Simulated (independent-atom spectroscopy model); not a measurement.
# X-ray reflectivity of Be / MgO / Ru / CaF₂ / Si

Model calculation of the specular X-ray reflectivity by Parratt recursion with Névot-Croce roughness and Henke factors; no beam divergence or background; θ is the grazing angle of incidence, not 2θ. Photon energy 10000 eV; layers from the top.

| layer | density (g/cm³) | thickness (nm) | roughness of its top (nm) |
| --- | --- | --- | --- |
| Be | 1.62 | 16.5 | 0.81 |
| MgO | 3.31 | 5.29 | 0.48 |
| Ru | 10.63 | 49.7 | 0.45 |
| CaF₂ | 2.9 | 10.9 | 0.97 |
| Si | 2.33 | substrate | 0.63 |

(θ (°), log₁₀ R): (0.060, 0.00), (0.070, 0.00), (0.080, 0.00), (0.090, 0.00), (0.100, 0.00), (0.110, 0.00), (0.120, 0.00), (0.130, 0.00), (0.140, 0.00), (0.150, 0.00), (0.160, 0.00), (0.170, -0.01), (0.180, -0.01), (0.190, -0.02), (0.200, -0.02), (0.210, -0.03), (0.220, -0.03), (0.230, -0.03), (0.240, -0.03), (0.250, -0.03), (0.260, -0.03), (0.270, -0.04), (0.280, -0.05), (0.290, -0.06), (0.300, -0.07), (0.310, -0.09), (0.320, -0.12), (0.330, -0.15), (0.340, -0.19), (0.350, -0.28), (0.360, -0.49), (0.370, -0.64), (0.380, -0.99), (0.390, -0.97), (0.400, -1.07), (0.410, -1.62), (0.420, -1.61), (0.430, -1.39), (0.440, -1.52), (0.450, -2.03), (0.460, -2.23), (0.470, -1.70), (0.480, -1.54), (0.490, -1.68), (0.500, -2.10), (0.510, -2.12), (0.520, -1.78), (0.530, -1.69), (0.540, -1.86), (0.550, -2.28), (0.560, -2.58), (0.570, -2.23), (0.580, -2.02), (0.590, -2.02), (0.600, -2.21), (0.610, -2.60), (0.620, -2.69), (0.630, -2.27), (0.640, -2.05), (0.650, -2.06)

The reflectivity stays below one half from 0.36° on. Away from its ends the grid shows 5 minima deeper than 0.02 in log₁₀ R, and log₁₀ R is -2.1 at 0.65°.
